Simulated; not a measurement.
**What DFT gives for CsBeH3**

```yaml
crystal:
  lattice:
    - [3.65159, 0.00000, 0.00000]
    - [0.00000, 3.65159, 0.00000]
    - [0.00000, 0.00000, 3.65159]
  atoms:
    - { symbol: Cs, position: [0.50000, 0.50000, 0.50000] }
    - { symbol: Be, position: [0.00000, 0.00000, 0.00000] }
    - { symbol: H, position: [0.00000, 0.00000, 0.50000] }
    - { symbol: H, position: [0.50000, 0.00000, 0.00000] }
    - { symbol: H, position: [0.00000, 0.50000, 0.00000] }
```

The numbers come from plane-wave PAW DFT: PBE, no spin polarisation, 420 eV, 7×7×7 Γ-centred k points, fermi-dirac occupations (width 0.1 eV). Nothing was relaxed.

Stress: The pressure is 15.4 GPa (compression positive), so with the atoms held at these fractions the cell would first expand.
Electronic structure: The gap is 0.47 eV, indirect (the least direct gap found is 3.25 eV). A semilocal functional usually gives too small a gap.
Band edges: Within 0.7 eV of the edges, the states project mainly on H s (80 %) and Cs p (13 %) below the gap and on Be s (79 %) above it.
Formation energy: 0.35 eV an atom against the elements' usual phases (free molecules for gases, crystals otherwise, with no correction for O₂ or N₂), so at this geometry it isn't bound against them. Relaxing would lower it.
Charges: Bader charges in e: Cs +0.62, Be +1.51, H -0.71. In the mean Be gives up most and H takes most.
Forces: The forces vanish by the symmetry of the sites.

Origin: a known structure type with other elements, at an estimated volume, so it need not be a known compound. Caveats: the mesh misses a band edge that the path finds; atoms or cell far from equilibrium.

The run behind this (5 atoms in its input, 3 SCF iterations) needed 70 s of wall time on one thread (processor not recorded). The program was a development build.
